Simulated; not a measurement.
An input:

Input:
```yaml
crystal:
  lattice:
    - [-1.8813847379, 1.8813847379, 6.7299848852]
    - [1.8813847379, -1.8813847379, 6.7299848852]
    - [1.8813847379, 1.8813847379, -6.7299848852]
  atoms:
    - { symbol: Hf, position: [0.330423616, 0.330423616, 0.0] }
    - { symbol: Hf, position: [0.669576384, 0.669576384, 0.0] }
    - { symbol: Cu, position: [0.0, 0.5, 0.5] }
    - { symbol: Cu, position: [0.5, 0.0, 0.5] }
    - { symbol: Ge, position: [0.1266360487, 0.1266360487, 0.0] }
    - { symbol: Ge, position: [0.8733639513, 0.8733639513, 0.0] }
kpoints:
  mp_grid: { grid: [15, 15, 15] }
hamiltonian:
  xc: r2scan
  pseudopotentials: { kind: paw }
scf:
  occupations: { method: gaussian, width: 0.05 }
relax:
  f_tol: 0.01
  max_steps: 60
  cell: { stress_tol: 0.015 }
output: { eigenvalues: true }
```

**Question.** How many symmetry operations and irreducible k-points will the run report?

**Answer.** 16 operations, 288 of 3375 k-points.

**Question.** With a cutoff of 500 eV, how many plane waves at Γ?

**Answer.** 2413.

It took around 19 core-minutes (rough) on shared server cores.

Space group I4/mmm. The workflow started from a Materials Project entry (that database holds measured and hypothetical structures alike); the Crystallography Open Database copy checked does not list it. Its standing as an ambient phase is unchecked. The r²SCAN relaxation kept the symmetry of its start; its stability against distortions is not shown here. No spin polarisation was allowed. Spin–orbit coupling is left out wherever it is not named.

Potentials: the later of the program's two PAW sets.

The program is a plane-wave DFT code.
